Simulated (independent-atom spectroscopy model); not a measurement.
Simulated without chemical shifts from Dirac-Slater cross sections, dipole angular factors and TPP-2M paths; analyser transmission is flat. The TPP-2M gap parameter is set to 0, which shortens the paths if the solid is an insulator. Listed are full shells bound by more than 14 eV, with kinetic energy above 150 eV and area above 1 % of the strongest (a doublet is listed only if both partners pass the cuts on binding and kinetic energy, and then whole if its stronger partner passes 1 %); Auger lines and the 2s levels of N, O and F are left out, and shallow levels are bands in real solids. Conditions: photon energy 1486.7 eV, 60° between source and analyser; density 8.08 g/cm³.

Question: Every element of the compound shows at least one peak. Which elements are present, and in what ratio?

```tsv
binding energy (eV)	relative intensity
23.8	14.0
26.9	9.8
92.6	11.0
119.0	4.2
157.0	100.0
159.3	4.3
162.3	78.3
200.0	3.6
202.0	1.8
270.0	4.1
440.1	82.5
464.0	54.5
532.0	23.3
678.8	33.5
805.2	9.5
939.0	8.0
```

In this model the signal per atom, relative to the largest, is 1.00 for the peak at 157.0, 0.123 for the peak at 270.0, 0.175 for the peak at 532.0.

Answer: Bi₃ClO₄. Assignments: 23.8 Bi 5d5/2, 26.9 Bi 5d3/2, 92.6 Bi 5p3/2, 119.0 Bi 5p1/2, 157.0 Bi 4f7/2, 159.3 Bi 5s, 162.3 Bi 4f5/2, 200.0 Cl 2p3/2, 202.0 Cl 2p1/2, 270.0 Cl 2s, 440.1 Bi 4d5/2, 464.0 Bi 4d3/2, 532.0 O 1s, 678.8 Bi 4p3/2, 805.2 Bi 4p1/2, 939.0 Bi 4s. Intensity over signal per atom gives Bi 100.0/1.00 ≈ 100, Cl 4.1/0.123 ≈ 33, O 23.3/0.175 ≈ 130, in the ratio 3 : 1 : 4.
